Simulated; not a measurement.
Consider the following.

ScSiCN:
```xyz
4
Lattice="3.3113 0.0000 0.0000 -1.6557 2.8677 0.0000 0.0000 0.0000 5.2356" Properties=species:S:1:pos:R:3 pbc="T T T"
Sc     0.0000     1.9118     2.7389
Si     1.6557     0.9559     5.2032
C      0.0000     1.9118     0.4333
N      1.6557     0.9559     3.4046
```

This is the PBE-relaxed structure.

### Question
All from DFT-PBE with PAW potentials, unless another level is named. Predict the band gap.

### Answer
1.91 eV (indirect).

### Question
Give the smallest direct gap on the standard path.

### Answer
1.95 eV.

### Question
What about the valence-band maximum?

### Answer
at K.

Space group P3m1. The start of the workflow was typed in or built on a structure type; neither database checked (COD, Materials Project) lists it. Its standing as an ambient phase is unchecked. The cell was relaxed with PBE under the symmetry of its start; whether a distortion lowers the energy is not shown. The run is not spin-polarised. The volume moved by -16 % from the start of the relaxation.

Potentials: the earlier of the program's two PAW sets.
